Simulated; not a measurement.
The relaxed structure here is a generated cell of InP: the first start was made by placing the elements on the sites of a structure type, and the end was not matched to a known phase here, so it may be hypothetical. Known forms of InP include space group No. 216.

The end point of a relaxation of InP. Space group Fd-3m (No. 227), AFLOW prototype AB_cF16_227_a_b (B32, as in NaTl). The numbers are results of PBE (plane waves to 420 eV, PAW, scalar-relativistic), not measurements.

```xyz
4
Lattice="0.0000 3.4646 3.4646 3.4646 0.0000 3.4646 3.4646 3.4646 0.0000" Properties=species:S:1:pos:R:3 pbc="T T T"
In     5.1969     5.1969     5.1969
In     3.4646     3.4646     3.4646
P      0.0000     0.0000     0.0000
P      1.7323     1.7323     1.7323
```

```json
{
  "volume_per_atom": "20.79 Å³",
  "density": "5.82 g/cm³",
  "band_gap": "zero (metallic)",
  "Density of states at the Fermi level": "about 0.46 states/eV/atom (0.05 eV Fermi–Dirac broadening, 12×12×12 k-mesh)",
  "shortest_distances": "In–P 3.00 Å; In–In 3.00 Å; P–P 3.00 Å",
  "k-mesh": "12×12×12"
}
```

No spin polarisation in the result.

The run could not lose the symmetry of its start, so the end can be a saddle point.

All atoms sit on sites fixed by symmetry, so only the cell could relax.
